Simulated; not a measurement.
NbNF2:
```xyz
4
Lattice="4.0791 0.0000 0.0000 0.0000 4.0791 0.0000 0.0000 0.0000 3.8550" Properties=species:S:1:pos:R:3 pbc="T T T"
Nb     0.0000     0.0000     0.0000
N      0.0000     0.0000     1.9275
F      2.0395     0.0000     0.0000
F      0.0000     2.0395     0.0000
```

Relaxed with PBEsol. Special points in fractions of this cell's reciprocal vectors: Γ (0.000, 0.000, 0.000); X (0.000, 0.500, 0.000); M (0.500, 0.500, 0.000); Z (0.000, 0.000, 0.500); R (0.000, 0.500, 0.500); A (0.500, 0.500, 0.500).

Q: List the band energies nearest the Fermi level at these points for DFT-PBEsol with PAW potentials.

A: In eV from the Fermi level; about four levels below and three above (degenerate sets whole), none deeper than 8.9 eV; points with the same levels are listed once.

| k | below | above |
|---|---|---|
| Γ ↑ | -5.75 -0.67 -0.67 -0.22 | 0.05 0.16 0.16 |
| X ↑ | -5.93 -1.33 -0.64 -0.01 | 0.20 1.01 1.37 |
| M ↑ | -5.44 -1.26 -1.26 -0.07 | 1.41 1.41 1.94 |
| Z ↑ | -5.53 -3.27 -3.27 -0.15 | 2.19 4.57 4.68 4.68 |
| R ↑ | -6.00 -5.47 -3.21 -2.05 | 1.07 3.35 4.69 |
| A ↑ | -5.43 -5.39 -2.00 -2.00 | 2.00 4.84 4.84 |
| Γ ↓ | -5.75 -0.61 -0.61 -0.23 | 0.16 0.16 0.23 |
| X ↓ | -6.35 -5.93 -1.28 -0.58 | 0.18 0.20 1.00 |
| M ↓ | -6.40 -6.40 -5.44 -1.21 -1.21 | 0.11 1.41 1.41 |
| Z ↓ | -5.41 -3.24 -3.24 -0.16 | 2.19 4.57 4.71 4.71 |
| R ↓ | -6.00 -5.35 -3.18 -2.02 | 1.07 3.35 4.72 |
| A ↓ | -5.43 -5.27 -1.96 -1.96 | 2.00 4.86 4.86 |

Space group P4/mmm. The start of the workflow was typed in or built on a structure type; neither database checked (COD, Materials Project) lists it. Whether it is the stable phase at ambient conditions was not checked. Symmetry was held in the PBEsol relaxation; its stability against distortions is not shown here. The run is spin-polarised and ends weakly ferromagnetic, with 0.07 μB per cell, almost all of it on N; whether this is the lowest magnetic state was not checked. The cell computed holds one magnetic atom, so no antiferromagnetic order was within reach. Spin–orbit coupling is left out wherever it is not named.

Potentials: the later of the program's two PAW sets.
